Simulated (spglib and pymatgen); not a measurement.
# MgBr2 in P-3m1

Space group P-3m1 (No. 164); a = b = 3.857 Å, c = 6.402 Å, α = β = 90.00°, γ = 120.00°

```
atom  site  symmetry       x       y       z
----  ----  --------  ------  ------  ------
Mg      1a      -3m.  0.0000  0.0000  0.0000
Br      2d       3m.  0.3333  0.6667  0.2335
```

Q: Decompose the zone-centre vibrations into irreducible representations and say which are IR or Raman active.

A: Point group -3m, 3 atoms in the primitive cell, 9 modes. Γ = A1g + Eg + 2A2u + 2Eu. Acoustic: A2u + Eu. IR active: A2u + Eu. Raman active: A1g + Eg. Silent: none. (Labels as in phonopy's character tables, standard setting.)

The structure is the DFT-relaxed one (GGA, GGA+U or r2SCAN) of Materials Project entry mp-30034. Worked out with spglib and pymatgen to 0.01 Å.
